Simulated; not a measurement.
## How far is this Al2Rh from the hull?

Theory: DFT PBE, scalar-relativistic, plane waves, PAW. All cells share a 420 eV cutoff and Γ-centred k meshes spaced at most about 0.3 Å⁻¹ (about 0.25 or finer for metals, 2π included). No spin polarisation.

Energies over the elements count from the elements' standard structures at the same level, with no fitted energy shifts.

These are static total energies at zero pressure.

The competitors are the elements and 4 reference phases of this chemical system (from databases or known types: Al5Rh2, Al9Rh2, AlRh, AlRh3), relaxed at the same level; other known phases may be missing.

The candidate was reached from: random cell.

```xyz
3
Lattice="4.2635 0.0000 0.0000 0.0000 4.2635 0.0000 0.0000 0.0000 2.8049" Properties=species:S:1:pos:R:3 pbc="T T T"
Al    0.0000    2.1317    0.0000
Al    2.1317    0.0000    0.0000
Rh    2.1317    2.1317    1.4025
```

Question: Into what would it decompose?

Answer: Its formation energy is -0.688 eV/atom. The lowest competing mixture at this composition is this:

```csv
phase,space group,source,share of atoms,ΔE_f (eV/atom)
AlRh,Pm-3m (No. 221),Materials Project,0.2222,-1.076
Al5Rh2,P6_3/mmc (No. 194),Materials Project,0.7778,-0.733
```

The mixture lies at -0.809 eV/atom, and the candidate lies 121 meV/atom above it. The candidate matches no cell in the subsets of the Crystallography Open Database and the Materials Project at hand. It is metastable at best. Whether it is a true minimum wasn't tested by phonons.
